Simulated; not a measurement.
Input and command of a plane-wave DFT calculation:

```yaml
crystal:
  lattice:
    - [2.6354703572, -6.3270065803, 0.0]
    - [2.6354703572, 6.3270065803, 0.0]
    - [0.0, 0.0, 4.483098266]
  atoms:
    - { symbol: Cs, position: [0.8613302407, 0.1386697593, 0.75] }
    - { symbol: Cs, position: [0.1386697593, 0.8613302407, 0.25] }
    - { symbol: As, position: [0.564104632, 0.435895368, 0.75] }
    - { symbol: As, position: [0.435895368, 0.564104632, 0.25] }
basis:
  ecutwfc: 420
kpoints:
  mp_grid: { grid: [4, 4, 4] }
hamiltonian:
  xc: pbesol
scf:
  occupations: { method: gaussian, width: 0.1 }
output:
  forces: true
  stress: true
  eigenvalues: true
```

```bash
dft run input.yaml --threads 1 --pin off --max-ram 2560MiB --backend cpu --events-out ev --progress --plain --runs-dir out
```

Processor: Arm Neoverse V1, 1 thread, on a host shared with other jobs.

**Question.** Estimate time, memory and problem size.

**Answer.** About 7.1 s on 1 thread of Arm Neoverse V1, on a shared host, peak memory 0.41 GiB. It solves 29 bands at 21 k points (the mesh reduced by symmetry) with about 2955 plane waves, in 7 SCF iterations.
